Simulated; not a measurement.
MgO in space group P6_3/mmc (No. 194; Mg on 2c, O on 2d) at seven volumes, plane-wave PAW PBEsol, shape and atoms relaxed at each. One row is withheld.

```json
[
 {"V (Å³/atom)": "10.092", "P (GPa)": "14.85", "gap on the k-mesh (eV)": "3.76"},
 {"V (Å³/atom)": "10.425", "P (GPa)": "9.12", "gap on the k-mesh (eV)": "3.59"},
 {"V (Å³/atom)": "10.758", "P (GPa)": "4.21", "gap on the k-mesh (eV)": "3.43"},
 {"V (Å³/atom)": "11.090", "P (GPa)": "0.00", "gap on the k-mesh (eV)": "3.28"},
 {"V (Å³/atom)": "11.423", "P (GPa)": "-3.62", "gap on the k-mesh (eV)": "3.13"},
 {"V (Å³/atom)": "11.756", "P (GPa)": "-6.72", "gap on the k-mesh (eV)": "3.00"},
 {"V (Å³/atom)": "12.088", "P (GPa)": "?", "gap on the k-mesh (eV)": "?"}
]
```

### Question
Fit the shown pressures and predict the withheld one.

### Answer
Third-order Birch–Murnaghan: P = (3/2)B₀(x^(7/2) − x^(5/2))[1 + (3/4)(B′ − 4)(x − 1)] with x = (V₀/V)^(2/3). Least squares on the six rows gives V₀ = 11.090 Å³/atom, B₀ = 129.9 GPa, B′ = 4.07. At V = 12.088, x = 0.9442 and P = -9.40 GPa. The run itself gave -9.39 GPa.

### Question
Do the same for the gap.

### Answer
A parabola in y = ln(V/V₀) gives E_g = 3.28 + (-4.9)y + (2)y² eV; at y = 0.0862 that is 2.87 eV. The run gave 2.87 eV.

The workflow started from a Materials Project entry (that database holds measured and hypothetical structures alike); the Crystallography Open Database copy checked does not list it. It is not the phase usual at ambient conditions (space group No. 225). Symmetry was held in the PBEsol relaxation; its stability against distortions is not shown here.

Potentials: the earlier of the program's two PAW sets. The files were generated under PBE; for other functionals the program regenerates the frozen cores, and for LDA and PBEsol the local potential too.
